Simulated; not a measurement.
Relaxed-ion elastic tensor of TaC (rock salt, space group No. 225) in GPa (Voigt order), PBEsol (plane waves, PAW); density 14.65 g/cm³, 10.94 Å³ per atom.

```
780  127  127  0.0  0.0  0.0
127  780  127  0.0  0.0  0.0
127  127  780  0.0  0.0  0.0
0.0  0.0  0.0  185  0.0  0.0
0.0  0.0  0.0  0.0  185  0.0
0.0  0.0  0.0  0.0  0.0  185
```

Q: Is the crystal mechanically stable?

A: Yes: the smallest eigenvalue of C is 185 GPa.

Q: Work out the Voigt, Reuss and Hill averages.

A: K_V = 345, K_R = 345, K_H = 345; G_V = 241, G_R = 223, G_H = 232 GPa.

Q: Give Young's modulus, Poisson's ratio, Pugh's ratio and the universal anisotropy index.

A: E = 9KG/(3K + G) = 569 GPa; ν = 0.22; K/G = 1.48 (brittle by the Pugh limit of 1.75); A_U = 5G_V/G_R + K_V/K_R − 6 = 0.40.

Q: Estimate the sound speeds and the Debye temperature.

A: v_l = √((K + 4G/3)/ρ) = 6690 m/s, v_t = √(G/ρ) = 3980 m/s, mean 4410 m/s; Θ = (h/k)(3n/4πV)^(1/3) v_m = 591 K.

Q: Give the Zener ratio and Young's modulus along [100], [110] and [111].

A: A = 2C44/(C11 − C12) = 0.56; 1/E = S11 − 2(S11 − S12 − S44/2)Γ with Γ = 0, 1/4, 1/3 gives 745, 518, 470 GPa.

Q: Solve the Christoffel equation for the three sound speeds along [100], [110], [111].

A: Eigenvalues of C_ijkl n_j n_l equal ρv². In km/s, slowest first: [100] 3.55, 3.55, 7.30; [110] 3.55, 4.72, 6.60; [111] 4.37, 4.37, 6.35.

Space group Fm-3m (rock salt). The PBEsol relaxation kept the symmetry of its start. The run is not spin-polarised. As this level gives no gap, shear constants depend on the k-mesh and smearing (Fermi–Dirac, 0.1 eV here). Scalar-relativistic: spin–orbit coupling is off unless named, which matters more the heavier the elements.

Potentials: the earlier of the program's two PAW sets. The files were generated under PBE; for other functionals the program regenerates the frozen cores, and for LDA and PBEsol the local potential too.
